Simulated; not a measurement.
Relaxed-ion elastic tensor of K₂S (anti-fluorite, space group No. 225) in GPa (Voigt order), plane-wave PAW r²SCAN; density 1.80 g/cm³, 33.86 Å³ per atom.

```
35.2  12.7  12.7   0.0   0.0   0.0
12.7  35.2  12.7   0.0   0.0   0.0
12.7  12.7  35.2   0.0   0.0   0.0
 0.0   0.0   0.0   9.0   0.0   0.0
 0.0   0.0   0.0   0.0   9.0   0.0
 0.0   0.0   0.0   0.0   0.0   9.0
```

**Question.** Is the crystal mechanically stable?

**Answer.** Yes: the smallest eigenvalue of C is 9.0 GPa.

**Question.** Work out the Voigt, Reuss and Hill averages.

**Answer.** K_V = 20.2, K_R = 20.2, K_H = 20.2; G_V = 9.9, G_R = 9.8, G_H = 9.8 GPa.

**Question.** Give Young's modulus, Poisson's ratio, Pugh's ratio and the universal anisotropy index.

**Answer.** E = 9KG/(3K + G) = 25.4 GPa; ν = 0.29; K/G = 2.05 (ductile by the Pugh limit of 1.75); A_U = 5G_V/G_R + K_V/K_R − 6 = 0.06.

**Question.** Estimate the sound speeds and the Debye temperature.

**Answer.** v_l = √((K + 4G/3)/ρ) = 4300 m/s, v_t = √(G/ρ) = 2330 m/s, mean 2600 m/s; Θ = (h/k)(3n/4πV)^(1/3) v_m = 240 K.

**Question.** Give the Zener ratio and Young's modulus along [100], [110] and [111].

**Answer.** A = 2C44/(C11 − C12) = 0.79; 1/E = S11 − 2(S11 − S12 − S44/2)Γ with Γ = 0, 1/4, 1/3 gives 28.5, 24.5, 23.4 GPa.

**Question.** Solve the Christoffel equation for the three sound speeds along [100], [110], [111].

**Answer.** Eigenvalues of C_ijkl n_j n_l equal ρv². In km/s, slowest first: [100] 2.23, 2.23, 4.42; [110] 2.23, 2.50, 4.27; [111] 2.41, 2.41, 4.22.

Space group Fm-3m (anti-fluorite). Symmetry was held in the r²SCAN relaxation; of distortions, only those at the zone centre were tested.

Potentials: the later of the program's two PAW sets.
